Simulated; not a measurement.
GaS:
```
GaS
1.0
    3.57998     0.00000     0.00000
   -1.78999     3.10035     0.00000
    0.00000     0.00000    15.59083
Ga S
4 4
Direct
  0.33333   0.66667   0.17187
  0.66667   0.33333   0.67187
  0.33333   0.66667   0.32813
  0.66667   0.33333   0.82813
  0.33333   0.66667   0.60340
  0.66667   0.33333   0.10340
  0.33333   0.66667   0.89660
  0.66667   0.33333   0.39660
```

Relaxed with r²SCAN+D4. Special points in fractions of this cell's reciprocal vectors: Γ (0.000, 0.000, 0.000); M (0.500, 0.000, 0.000); K (0.333, 0.333, 0.000); A (0.000, 0.000, 0.500); L (0.500, 0.000, 0.500); H (0.333, 0.333, 0.500).

Question: List the band energies nearest the valence-band maximum at these points for plane-wave PAW r²SCAN+D4 with spin–orbit coupling.

Answer: In eV from the valence-band maximum; about four levels below and three above (degenerate sets whole), none deeper than 8.9 eV; points with the same levels are listed once.

```tsv
k	below	above
Γ	-1.34 -1.34 0.00 0.00	2.27 2.27 2.84 2.84
M	-2.20 -2.20 -1.73 -1.73	1.92 1.92 2.20 2.20
K	-2.08 -2.08 -2.06 -2.06	2.07 2.07 2.55 2.55
A	-0.65 -0.65 -0.65 -0.65	2.62 2.62 2.62 2.62
L	-1.97 -1.97 -1.97 -1.97	2.11 2.11 2.11 2.11
H	-1.97 -1.97 -1.95 -1.95	2.28 2.28 2.30 2.30
```

Space group P6_3/mmc. Symmetry was held in the r²SCAN+D4 relaxation; phonons on a q-mesh show no instability.

Potentials: the later of the program's two PAW sets.
